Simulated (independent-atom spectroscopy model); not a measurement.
X-ray reflectivity of CaF₂ / Si

Calculated: specular X-ray reflectivity by Parratt recursion with Névot-Croce roughness and Henke factors; no beam divergence or background; θ is the grazing angle of incidence, not 2θ. Photon energy 10000 eV; layers from the top.

```
layer  density (g/cm³)  thickness (nm)  roughness of its top (nm)
 CaF₂             2.84            17.4                       0.29
   Si             2.33       substrate                       0.87
```

(θ (°), log₁₀ R): (0.100, -0.01), (0.150, -0.03), (0.200, -0.38), (0.250, -1.26), (0.300, -1.86), (0.350, -1.96), (0.400, -2.30), (0.450, -2.72), (0.500, -2.79), (0.550, -2.88), (0.600, -3.15), (0.650, -3.39), (0.700, -3.42), (0.750, -3.50), (0.800, -3.71), (0.850, -3.88), (0.900, -3.91), (0.950, -3.98), (1.000, -4.15), (1.050, -4.28), (1.100, -4.32), (1.150, -4.39), (1.200, -4.52), (1.250, -4.62), (1.300, -4.67), (1.350, -4.74), (1.400, -4.84), (1.450, -4.93), (1.500, -4.99), (1.550, -5.06), (1.600, -5.14), (1.650, -5.22), (1.700, -5.28), (1.750, -5.35), (1.800, -5.42), (1.850, -5.50), (1.900, -5.56), (1.950, -5.63), (2.000, -5.69), (2.050, -5.76)

The reflectivity stays below one half from 0.2° on. Away from its ends the grid shows no minima deeper than 0.02 in log₁₀ R, and log₁₀ R is -5.8 at 2.05°.
